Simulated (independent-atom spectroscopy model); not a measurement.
Calculated thin-foil intensities (RBEB ionisation, xraylib yields and rates) for an ideal detector. Only a fixed set of main lines is modelled (Kα, Kβ; from Sc Lℓ, Lη, Lα, Lβ1-4,6,15, Lγ1-3; from Gd Mα and Mβ, which are rough), and Siegbahn partners within 80 eV are merged at their weighted mean. Lines under 0.5 % are left out. Conditions: 100 keV beam, spectrum up to 10 keV.

Q: Every element of the compound shows at least one peak. Which elements are present, and in what ratio?

| energy (keV) | relative intensity |
| --- | --- |
| 1.254 | 29.7 |
| 4.809 | 4.0 |
| 5.363 | 1.2 |
| 5.430 | 100.0 |
| 5.957 | 6.4 |
| 5.961 | 43.7 |
| 6.071 | 9.4 |
| 6.128 | 0.93 |
| 6.339 | 16.6 |
| 6.892 | 7.5 |
| 7.186 | 3.8 |

In this model the signal per atom, relative to the largest, is 0.890 for the peak at 1.254, 1.00 for the peak at 5.430.

A: Pm₃Mg. Assignments: 1.254 Mg Kα1,2, 4.809 Pm Lℓ, 5.363 Pm Lη, 5.430 Pm Lα1,2, 5.957 Pm Lβ4, 5.961 Pm Lβ1, 6.071 Pm Lβ3, 6.128 Pm Lβ6, 6.339 Pm Lβ2,15, 6.892 Pm Lγ1, 7.186 Pm Lγ2,3. Intensity over signal per atom gives Mg 29.7/0.890 ≈ 33, Pm 100.0/1.00 ≈ 100, in the ratio 1 : 3.
